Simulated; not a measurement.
The relaxed structure here is a generated cell of Ge2Pd: the first start was made by placing the elements on the sites of a structure type, and the end was not matched to a known phase here, so it may be hypothetical.

The end point of a relaxation of Ge$_{2}$Pd. All values below come from r2SCAN (plane waves to 500 eV, PAW, scalar-relativistic).

```
CELL_PARAMETERS angstrom
      3.21767     0.00000     0.00000
     -1.60884     2.78659     0.00000
      0.00000     0.00000    11.29227
ATOMIC_POSITIONS crystal
  Pd 0.00000 0.00000 0.75000
  Pd 0.00000 0.00000 0.25000
  Ge 0.33333 0.66667 0.59072
  Ge 0.66667 0.33333 0.09072
  Ge 0.66667 0.33333 0.40928
  Ge 0.33333 0.66667 0.90928
```

Problem. Determine the symmetry and give the standard cell with its independent sites.

Solution. Space group P6₃/mmc (No. 194); a = 3.218 Å, b = 3.218 Å, c = 11.292 Å, α = 90.00°, β = 90.00°, γ = 120.00°

| atom | site | symmetry | x | y | z |
|---|---|---|---|---|---|
| Pd | 2b | -6m2 | 0.0000 | 0.0000 | 0.2500 |
| Ge | 4f | 3m. | 0.6667 | 0.3333 | 0.0907 |

Problem. Give the shortest distances between elements (the closest pairs, up to four, under 3.6 Å).

Solution. Ge–Pd 2.59 Å; Ge–Ge 2.77 Å; Pd–Pd 3.22 Å.

```yaml
volume_per_atom: 16.88 Å³
band_gap: no gap (metallic)
Density of states at the Fermi level: about 0.42 states/eV/atom (0.05 eV Fermi–Dirac broadening, 17×17×4 k-mesh)
```

The calculation was run without spin polarisation, so magnetism was not tested.

The run could not lose the symmetry of its start: the end is stationary, and may be a saddle point rather than a minimum.
